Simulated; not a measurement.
**NaTl and its competing phases**

Computed with DFT PBE, scalar-relativistic, plane waves, PAW. Settings: cutoff 420 eV, Γ-centred meshes spaced at most about 0.3 Å⁻¹, and about 0.25 Å⁻¹ or finer for metals (2π included), Gaussian smearing. No spin polarisation.

Energies over the elements count from the elements' standard structures at the same level, with no fitted energy shifts.

These are static total energies at zero pressure. Spin–orbit coupling, which can matter for Tl, is left out.

The competitors are the elements and 5 reference phases of this chemical system (from databases or known types: Na2Tl, Na3Tl, Na3Tl4, NaTl, NaTl3), relaxed at the same level; other known phases may be missing.

The candidate was reached from: random cell.

```xyz
2
Lattice="3.4717 0.0000 0.0000 -1.7359 3.0066 0.0000 0.0000 0.0000 6.4041" Properties=species:S:1:pos:R:3 pbc="T T T"
Na    0.0000    0.0000    0.0000
Tl    0.0000    0.0000    3.2020
```

**Question.** Where does it stand against these competitors?

**Answer.** Not the lowest form: another structure of the same formula lies lower. Its formation energy is 0.057 eV/atom. The lowest competing phase at this composition is this:

```tsv
phase	space group	source	share of atoms	ΔE_f (eV/atom)
NaTl	Fd-3m (No. 227)	COD	1.0000	-0.119
```

The candidate lies 176 meV/atom above this phase. The candidate matches no cell in the subsets of the Crystallography Open Database and the Materials Project at hand. It is metastable at best. Whether it is a true minimum wasn't tested by phonons.
